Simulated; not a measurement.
Input file:

```yaml
crystal:
  lattice:
    - [3.2122745829, 0.0, 0.0]
    - [0.0, 4.8916363306, 0.0]
    - [0.0, 0.0, 5.2767345048]
  atoms:
    - { symbol: Be, position: [0.0, 0.0, 0.173399] }
    - { symbol: Mg, position: [0.5, 0.0, 0.663132] }
    - { symbol: Mg, position: [0.5, 0.5, 0.344011] }
    - { symbol: Mg, position: [0.0, 0.5, 0.819457] }
basis:
  ecutwfc: 420
kpoints:
  mp_grid: { grid: [14, 10, 8] }
hamiltonian:
  xc: pbe
scf:
  occupations: { method: gaussian, width: 0.1 }
output:
  forces: true
  stress: true
  eigenvalues: true
```

Run as
```bash
dft run input.yaml --threads 1 --pin off --max-ram 1331MiB --backend cpu --events-out ev --progress --plain --runs-dir out
```

The calculation used an electronic-structure code, DFT PBE, scalar-relativistic, plane waves, PAW.

From the run's log, abridged:

```
Pseudopotentials: kind: paw
Pseudopotential: Be, paw, valence charge 2, recommended cutoff 420 eV (normal)
Pseudopotential: Mg, paw, valence charge 10, recommended cutoff 420 eV (normal)
Functional definition: PBE
Crystal: 4 atoms, lattice volume = 82.915 Å³
Basis set: ecut = 420 eV, 1611 PW (Γ), exchange–correlation on 48×72×72 points (8 copies of the dense FFT grid, shifted against one another)
Bands: 20, of which v1, the nominal top of the filled ones, is band 16 counted from 1 (15 counted from 0)
Symmetry: 4 space group operations
Space group: Pmm2 (ITA 25), of the structure as read, at distance tolerance 4.4e-5 Å
k-points: 240 of 1120 (time reversal used)
Initial density: superposition of atomic densities (neutral atoms: chi_scale 0, normalization atom), corrected by the library's trained network
Initial wavefunctions: pseudopotential atomic-orbital guess
Functional: x = pbe(κ = 0.804, μ = 0.21951497), c = pbe(β = 0.06672455)
SCF iter   1: F=—  HF=-5862.782658 eV  |F-HF|=—  |Δ(HF+E_count)|=         —  Δρ=1.79e-3  dr2=6.99e-3  ethr=1.77e-3  ⟨swp⟩=6.9  Hψ=47274  notcnv=0  defer=11
automatic band count: the SCF goes on with 24 bands, as 20 were too few: the levels above may hold too much charge
SCF iter   2: F=—  HF=-5862.781448 eV  |F-HF|=—  |Δ(HF+E_count)|=   1.21e-3  Δρ=1.21e-3  dr2=3.27e-3  ethr=2.19e-5  ⟨swp⟩=1.0  Hψ=7683  notcnv=0  defer=55
SCF iter   3: F=—  HF=-5862.780821 eV  |F-HF|=—  |Δ(HF+E_count)|=   6.26e-4  Δρ=2.13e-4  dr2=5.91e-5  ethr=1.02e-5  ⟨swp⟩=2.0  Hψ=5975  notcnv=0  defer=55
SCF iter   4: F=—  HF=-5862.780697 eV  |F-HF|=—  |Δ(HF+E_count)|=   1.25e-4  Δρ=8.02e-5  dr2=7.98e-6  ethr=1.85e-7  ⟨swp⟩=3.0  Hψ=9179  notcnv=0  defer=55
SCF iter   5: F=—  HF=-5862.780696 eV  |F-HF|=—  |Δ(HF+E_count)|=   8.14e-7  Δρ=2.17e-5  dr2=6.26e-7  ethr=2.49e-8  ⟨swp⟩=1.8  Hψ=5519  notcnv=0  defer=55
SCF iter   6: F=-5862.780696 eV  HF=-5862.780696 eV  |F-HF|=5.76e-9  |Δ(HF+E_count)|=   1.03e-7  Δρ=3.10e-6  dr2=1.37e-8  ethr=3.13e-10  ⟨swp⟩=7.9  Hψ=22996  notcnv=0
SCF 1 converged in 6 iterations: F = -5862.780696 eV  dr2 = 1.37e-8
SCF converged after 6 iterations
Free energy (F): -5862.780696 eV
Harris-Foulkes:  -5862.780696 eV  (|F-HF|=5.76e-9)
Internal energy: -5862.771610 eV  (E = F + TS)
E sigma→0 (E₀):  -5862.776153 eV
Entropy (-TS):   -0.009085 eV (-2.271 meV/atom)
Fermi energy:    5.240325 eV
--- Per-component energies (eV) ---
  E_band       = -1079.728608
  E_kinetic    = 238.996850
  E_local      = -5150.512912  (includes V_loc(G=0)·N_el)
  E_nonlocal   = 291.227501
  E_hartree    = 1876.693494
  E_xc         = -102.434214
  E_vxc        = -127.416862  (∫ρ·V_xc dr)
  E_paw        = -936.584685  (= ΣΔE_a)
  E_vpaw       = -85.407184  (= ΣTr[D̂ρ^β])
  E_aug_tail   = -0.000011  (compensation charges beyond the density's cutoff)
  E_ewald      = -2080.157633
  E_smearing   = -0.009085  (= −TS)
--- Forces (eV/Å), atoms counted from 1 ---
  atom   1  Be     0.00000000     0.00000000    -0.09665588
  atom   2  Mg     0.00000000     0.00000000     0.19707730
  atom   3  Mg     0.00000000     0.00000000    -0.90086433
  atom   4  Mg     0.00000000     0.00000000     0.80044797
--- Stress (GPa, compression-positive) ---
       -3.499307       0.000000       0.000000
        0.000000      -2.695362       0.000000
        0.000000       0.000000      -3.023090
  P = ⅓ Tr σ = -3.0726 GPa (-30.726 kbar)
--- Band table (eV; the first three rows and the last of 240) ---
  k-point 0: bands = ["-70.7723", "-70.7438", "-70.6649", "-37.5432", "-37.5175", "-37.5165", "-37.5038", "-37.4909", "-37.4875", "-37.4174", "-37.4147", "-37.4084", "-1.8993", "3.0809", "3.1790", "3.6259", "4.6284", "7.9445", "8.8970", "9.2894", "9.7148", "10.3883", "13.2177", "14.0842"]
  k-point 1: bands = ["-70.7723", "-70.7438", "-70.6649", "-37.5432", "-37.5175", "-37.5164", "-37.5034", "-37.4908", "-37.4875", "-37.4179", "-37.4147", "-37.4084", "-1.8183", "2.0108", "3.7013", "4.1777", "4.8880", "7.2931", "8.2453", "10.0853", "10.4328", "10.4664", "13.3042", "13.8622"]
  k-point 2: bands = ["-70.7723", "-70.7438", "-70.6649", "-37.5431", "-37.5175", "-37.5162", "-37.5025", "-37.4907", "-37.4876", "-37.4190", "-37.4147", "-37.4085", "-1.5768", "1.0061", "3.9267", "4.6655", "5.8590", "6.3760", "7.5610", "10.5536", "11.4265", "11.4833", "13.2173", "13.3919"]
  k-point 239: bands = ["-70.7713", "-70.7430", "-70.6641", "-37.5412", "-37.5339", "-37.5161", "-37.5078", "-37.4994", "-37.4858", "-37.4215", "-37.4180", "-37.4143", "3.8330", "3.8686", "3.8722", "3.9331", "4.0071", "4.7577", "5.0489", "5.2582", "11.4188", "12.8447", "13.3627", "14.2251"]
```

The calculation finished and met its thresholds.

The PBE single point behind this (4 atoms in its input) took 71 s of wall time on one thread (processor not recorded). The program was a development build.
